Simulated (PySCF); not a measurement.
A molecule has these computed properties:

| Property | Value |
|---|---|
| orbital gap (ωB97X/def2-TZVP, PySCF; gas phase, geometry PBE0-D3(BJ)/def2-SVP) | 11.79 eV |
| orbital gap (PBE/def2-TZVP, PySCF; gas phase, geometry r2SCAN-D4/def2-SVP) | 5.22 eV |
| highest occupied level (ωB97X/def2-TZVP, PySCF; gas phase, geometry r2SCAN-D4/def2-SVP) | -8.93 eV |
| orbital gap (ωB97X/def2-TZVP, PySCF; gas phase, geometry r2SCAN-D4/def2-SVP) | 11.72 eV |
| highest occupied level (PBE/def2-TZVP, PySCF; gas phase, geometry r2SCAN-D4/def2-SVP) | -5.63 eV |
| mean static polarisability (ωB97X/def2-TZVP, PySCF; gas phase, geometry r2SCAN-D4/def2-SVP) | 44.9 bohr³ |
| highest occupied level (ωB97X/def2-TZVP, PySCF; gas phase, geometry PBE0-D3(BJ)/def2-SVP) | -8.94 eV |
| dipole moment (PBE/def2-TZVP, PySCF; gas phase, geometry r2SCAN-D4/def2-SVP) | 3.69 D |
| dipole moment (ωB97X/def2-TZVP, PySCF; gas phase, geometry r2SCAN-D4/def2-SVP) | 3.86 D |

Identify it.
(A) C2H6OTe (SMILES CC[Te]O)
(B) CClF2NOSi (SMILES O=C=N[Si](F)(F)Cl)
(C) H4ClNO2Si (SMILES N[Si](O)(O)Cl)
(D) C3H4N2 (SMILES c1c[nH]cn1)

D, C3H4N2 (SMILES c1c[nH]cn1). The others differ: H4ClNO2Si (SMILES N[Si](O)(O)Cl) has orbital gap 6.15 eV (PBE/def2-TZVP, PySCF; gas phase, geometry PBE0-D3(BJ)/def2-SVP) and highest occupied level -6.53 eV (PBE/def2-TZVP, PySCF; gas phase, geometry PBE0-D3(BJ)/def2-SVP); C2H6OTe (SMILES CC[Te]O) has orbital gap 2.44 eV (PBE/def2-TZVP, PySCF) and highest occupied level -4.92 eV (PBE/def2-TZVP, PySCF); CClF2NOSi (SMILES O=C=N[Si](F)(F)Cl) has highest occupied level -8.18 eV (PBE/def2-TZVP, PySCF; gas phase, geometry B3LYP-D3(BJ)/def2-SVP) and orbital gap 6.94 eV (PBE/def2-TZVP, PySCF; gas phase, geometry B3LYP-D3(BJ)/def2-SVP).
